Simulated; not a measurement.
ZnInGaO₄ in space group R3m (No. 160; Pearson symbol hR7; an ordered model with Zn and Ga in separate layers, whereas the real crystal mixes them on one site) under volume change, PBEsol (plane waves, PAW), shape and atoms relaxed at each volume.

```json
[
 {"V (Å³/atom)": "10.618", "E − E(relaxed) (meV/atom)": "60.2", "P (GPa)": "20.01", "gap on the k-mesh (eV)": "1.54"},
 {"V (Å³/atom)": "10.968", "E − E(relaxed) (meV/atom)": "25.2", "P (GPa)": "12.21", "gap on the k-mesh (eV)": "1.41"},
 {"V (Å³/atom)": "11.318", "E − E(relaxed) (meV/atom)": "6.0", "P (GPa)": "5.60", "gap on the k-mesh (eV)": "1.29"},
 {"V (Å³/atom)": "11.668", "E − E(relaxed) (meV/atom)": "0.0", "P (GPa)": "0.01", "gap on the k-mesh (eV)": "1.17"},
 {"V (Å³/atom)": "12.018", "E − E(relaxed) (meV/atom)": "5.3", "P (GPa)": "-4.73", "gap on the k-mesh (eV)": "1.06"},
 {"V (Å³/atom)": "12.368", "E − E(relaxed) (meV/atom)": "20.1", "P (GPa)": "-8.74", "gap on the k-mesh (eV)": "0.96"},
 {"V (Å³/atom)": "12.718", "E − E(relaxed) (meV/atom)": "43.0", "P (GPa)": "-12.13", "gap on the k-mesh (eV)": "0.86"}
]
```

What does a third-order Birch–Murnaghan fit give for V₀, B₀ and B′?

V₀ = 11.67 Å³/atom, B₀ = 171 GPa, B′ = 4.5.

How does the gap respond to pressure near equilibrium?

dE_g/d ln V ≈ -3.8 eV, so dE_g/dP = −(dE_g/d ln V)/B₀ ≈ 22 meV/GPa (for the gap sampled on this mesh).

The cell was relaxed with PBEsol under the symmetry of its start. Spin–orbit coupling is left out wherever it is not named.

Potentials: the later of the program's two PAW sets.
